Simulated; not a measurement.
Rigid (001) slab of CaPb, space group P4/mmm (No. 123):

```
CELL_PARAMETERS angstrom
3.52747 0.00000 0.00000
0.00000 3.52747 0.00000
0.00000 0.00000 23.88449
ATOMIC_POSITIONS crystal
Pb 0.50000 0.50000 0.35588
Ca 0.00000 0.00000 0.45196
Pb 0.50000 0.50000 0.54565
Ca 0.00000 0.00000 0.63161
```

Level of theory: DFT PBEsol, scalar-relativistic, plane waves, PAW. Cutoff 420 eV; k points 8×8×1 on the computed 5-atom cell (Γ-centred); Gaussian smearing, width 0.10 eV; collinear spin from starting moments 0 0 0 0 3 μB. The cell repeats along c with a dipole correction in the vacuum.

An adatom of Co is held over the places (i/6, j/6) of the 1×1 surface cell, counted from the highest atom (Ca), and only its height relaxes; one adatom per 12.4 Å².

(1) What is the energy landscape, counted from the lowest point of this grid?

Spin-orbit coupling is left out, which matters for the bands of heavy elements.

## Answers

(1) Energies in eV:

| i | j=0 | j=1 | j=2 | j=3 | j=4 | j=5 |
| --- | --- | --- | --- | --- | --- | --- |
| 0 | 1.16 | 1.04 | 0.84 | 0.71 | 0.84 | 1.04 |
| 1 | 1.04 | 0.95 | 0.73 | 0.57 | 0.73 | 0.95 |
| 2 | 0.84 | 0.73 | 0.47 | 0.27 | 0.47 | 0.73 |
| 3 | 0.71 | 0.57 | 0.27 | 0.00 | 0.27 | 0.57 |
| 4 | 0.84 | 0.73 | 0.47 | 0.27 | 0.47 | 0.73 |
| 5 | 1.04 | 0.95 | 0.73 | 0.57 | 0.73 | 0.95 |

Heights over the highest slab atom in Å:

```csv
i,j=0,j=1,j=2,j=3,j=4,j=5
0,2.67,2.62,2.41,2.22,2.41,2.62
1,2.62,2.53,2.31,2.13,2.31,2.53
2,2.41,2.31,2.02,1.80,2.02,2.31
3,2.22,2.13,1.80,1.34,1.80,2.13
4,2.41,2.31,2.02,1.80,2.02,2.31
5,2.62,2.53,2.31,2.13,2.31,2.53
```

Wall-clock times, where recorded: PBEsol cell relaxation (2 atoms), 17 s; PBEsol relaxation (11 runs, 4 to 5 atoms), 32 s to 5.6 min each. They ran on one thread (processor not recorded). Launch command: `dft run input.yaml --threads 1 --pin off --max-ram 3072MiB --backend cpu --events-out ev --progress --plain --runs-dir out`. Each time covers all that its run computed. The program was a development build.
